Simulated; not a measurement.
Na3Bi:
```
CELL_PARAMETERS angstrom
      5.47713     0.00000     0.00000
     -2.73857     4.74333     0.00000
      0.00000     0.00000     9.74513
ATOMIC_POSITIONS crystal
  Na 0.33333 0.66667 0.91744
  Na 0.66667 0.33333 0.08256
  Na 0.66667 0.33333 0.41744
  Na 0.33333 0.66667 0.58256
  Na 0.00000 0.00000 0.25000
  Na 0.00000 0.00000 0.75000
  Bi 0.66667 0.33333 0.75000
  Bi 0.33333 0.66667 0.25000
```

Relaxed with PBE. Special points in fractions of this cell's reciprocal vectors: Γ (0.000, 0.000, 0.000); M (0.500, 0.000, 0.000); K (0.333, 0.333, 0.000); A (0.000, 0.000, 0.500); L (0.500, 0.000, 0.500); H (0.333, 0.333, 0.500).

Problem. List the band energies nearest the Fermi level at these points for PBE (plane waves, PAW).

Solution. In eV from the Fermi level; about four levels below and three above (degenerate sets whole), none deeper than 8.9 eV; points with the same levels are listed once.

| k | below | above |
|---|---|---|
| Γ | -0.26 -0.26 -0.09 -0.09 | 1.22 3.38 3.53 3.53 |
| M | -1.39 -0.83 -0.81 -0.42 | 1.55 1.64 1.64 |
| K | -1.76 -1.76 -1.31 -1.03 -1.03 | 1.23 3.26 3.26 |
| A | -0.18 -0.18 -0.18 -0.18 | 1.03 1.03 3.30 3.30 |
| L | -0.83 -0.83 -0.63 -0.63 | 1.11 1.11 2.58 2.58 |
| H | -1.67 -1.67 -0.61 -0.61 | 1.93 1.93 2.18 2.18 |

Space group P6_3/mmc. The workflow started from a Materials Project entry (that database holds measured and hypothetical structures alike); the Crystallography Open Database files this formula in space group No. 194, but the cells were not matched. Its standing as an ambient phase is unchecked. The cell was relaxed with PBE under the symmetry of its start; whether a distortion lowers the energy is not shown. The Fermi level of a semimetal is unsure by some 0.05 eV on such meshes. Spin–orbit coupling is left out wherever it is not named.

Potentials: the later of the program's two PAW sets.
